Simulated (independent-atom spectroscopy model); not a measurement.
Simulated for a thin foil from relativistic binary-encounter-Bethe cross sections with tabulated yields, Coster-Kronig feeding and branching; no absorption or detector response. Only a fixed set of main lines is modelled (Kα, Kβ; from Sc Lℓ, Lη, Lα, Lβ1-4,6,15, Lγ1-3; from Gd Mα and Mβ, which are rough), and Siegbahn partners within 80 eV are merged at their weighted mean. Lines under 0.5 % are left out. Conditions: 200 keV beam, spectrum up to 10 keV.

**Question.** Every element of the compound shows at least one peak. Which elements are present, and in what ratio?

| energy (keV) | relative intensity |
| --- | --- |
| 0.884 | 2.8 |
| 0.907 | 1.0 |
| 1.012 | 49.9 |
| 1.035 | 19.4 |
| 1.037 | 2.5 |
| 1.068 | 0.95 |
| 1.107 | 2.6 |
| 1.120 | 4.7 |
| 1.155 | 1.8 |
| 1.188 | 51.1 |
| 1.219 | 21.6 |
| 1.282 | 100.0 |
| 1.291 | 2.8 |
| 1.317 | 42.3 |
| 1.384 | 5.9 |
| 8.631 | 46.7 |
| 9.572 | 6.4 |
| 9.876 | 42.9 |

In this model the signal per atom, relative to the largest, is 0.976 for the peak at 1.012, 1.00 for the peak at 1.188, 0.978 for the peak at 1.282.

**Answer.** ZnGeAs₂. Assignments: 0.884 Zn Lℓ, 0.907 Zn Lη, 1.012 Zn Lα1,2, 1.035 Zn Lβ1, 1.037 Ge Lℓ, 1.068 Ge Lη, 1.107 Zn Lβ3,4, 1.120 As Lℓ, 1.155 As Lη, 1.188 Ge Lα1,2, 1.219 Ge Lβ1, 1.282 As Lα1,2, 1.291 Ge Lβ3,4, 1.317 As Lβ1, 1.384 As Lβ3,4, 8.631 Zn Kα1,2, 9.572 Zn Kβ1,3, 9.876 Ge Kα1,2. Intensity over signal per atom gives Zn 49.9/0.976 ≈ 51, Ge 51.1/1.00 ≈ 51, As 100.0/0.978 ≈ 100, in the ratio 1 : 1 : 2.
